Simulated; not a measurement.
An input:

Input:
```yaml
crystal:
  lattice:
    - [2.5494004957, 0.0, 0.0]
    - [-1.2747002479, 2.2078455937, 0.0]
    - [0.0, 0.0, 4.8625777146]
  atoms:
    - { symbol: Zn, position: [0.3333333333, 0.6666666667, 0.75] }
    - { symbol: Zn, position: [0.6666666667, 0.3333333333, 0.25] }
kpoints:
  mp_grid: { grid: [18, 18, 9] }
  band_path:
    path:
      - [[0.0, 0.0, 0.0], [0.5, 0.0, 0.0], [0.3333333333, 0.3333333333, 0.0], [0.0, 0.0, 0.0], [0.0, 0.0, 0.5], [0.5, 0.0, 0.5], [0.3333333333, 0.3333333333, 0.5], [0.0, 0.0, 0.5]]  # Γ-M-K-Γ-A-L-H-A
      - [[0.5, 0.0, 0.5], [0.5, 0.0, 0.0]]  # L-M
      - [[0.3333333333, 0.3333333333, 0.5], [0.3333333333, 0.3333333333, 0.0]]  # H-K
    npoints: 12
basis: { xc_grid: 2 }
hamiltonian:
  xc: lda
  pseudopotentials: { paw: { folder: ./paw }, kind: paw }
scf:
  n_extra_bands: 8
  convergence: { dr2_threshold: 0.0000000001 }
  occupations: { method: gaussian, width: 0.1 }
checkpoint: { write: metal.run }
output:
  forces: true
  stress: true
  eigenvalues: true
  cutoff_correction: 700 eV
  dos:
    e_range: [-15.0, 12.0]
    de: 0.05
    nscf_kmesh: { grid: [28, 28, 13] }
    projected: { site_lists: { cell: [Zn] } }
```

### Question
How many symmetry operations and irreducible k-points will the run report?

### Answer
24 operations, 185 of 2916 k-points.

### Question
With a cutoff of 420 eV, how many plane waves at Γ?

### Answer
527.

It took about 21 core-seconds (a rough figure) on shared server cores.

Space group P6_3/mmc (hcp (Mg type)). The LDA relaxation kept the symmetry of its start.

Potentials: the earlier of the program's two PAW sets. The files were generated under PBE; for other functionals the program regenerates the frozen cores, and for LDA and PBEsol the local potential too.

The program is a plane-wave DFT code.
